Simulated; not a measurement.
TiO2:
```
CELL_PARAMETERS angstrom
      5.97534     0.00000     0.00000
      0.00000     3.77137     0.00000
      0.00000     0.00000     9.04454
ATOMIC_POSITIONS crystal
  Ti 0.49467 0.25000 0.86395
  Ti 0.50533 0.75000 0.13605
  Ti 0.00533 0.75000 0.36395
  Ti 0.99467 0.25000 0.63605
  O  0.46752 0.75000 0.91740
  O  0.53248 0.25000 0.08260
  O  0.03248 0.25000 0.41740
  O  0.96752 0.75000 0.58260
  O  0.74792 0.25000 0.75930
  O  0.25208 0.75000 0.24070
  O  0.75208 0.75000 0.25930
  O  0.24792 0.25000 0.74070
```

x, y and z are the axes in which the lattice vectors are written.

Problem. Give the high-frequency dielectric tensor and the Born effective charge tensors of the independent atoms from DFPT, PBE (plane waves, PAW).

Solution. 
ε∞:
```
4.32  0.00  0.00
0.00  4.41  0.00
0.00  0.00  4.25
```
Z* of atom 1 (Ti), rows: field, columns: displacement, in e:
```
5.49  0.00  0.24
0.00  5.67  0.00
0.08  0.00  5.12
```
Z* of atom 5 (O), rows: field, columns: displacement, in e:
```
-0.72   0.00  -0.12
 0.00  -4.73   0.00
-0.13   0.00  -2.75
```
Z* of atom 9 (O), rows: field, columns: displacement, in e:
```
-4.77   0.00   2.88
 0.00  -0.94   0.00
 2.76   0.00  -2.37
```

Static charges for comparison (Bader): Ti1 +2.24, O5 -1.17, O9 -1.07 e. Born charges measure polarisation by displacement and can exceed these by far.

Space group Pnma. The first step of the workflow began from a Materials Project structure, measured or hypothetical; the Crystallography Open Database files this formula in space group No. 62, but the cells were not matched. It is not the phase usual at ambient conditions (space group No. 61, 136, 141). Symmetry was held in the PBE relaxation; whether a distortion lowers the energy is not shown. No spin polarisation was allowed.

Potentials: the later of the program's two PAW sets.
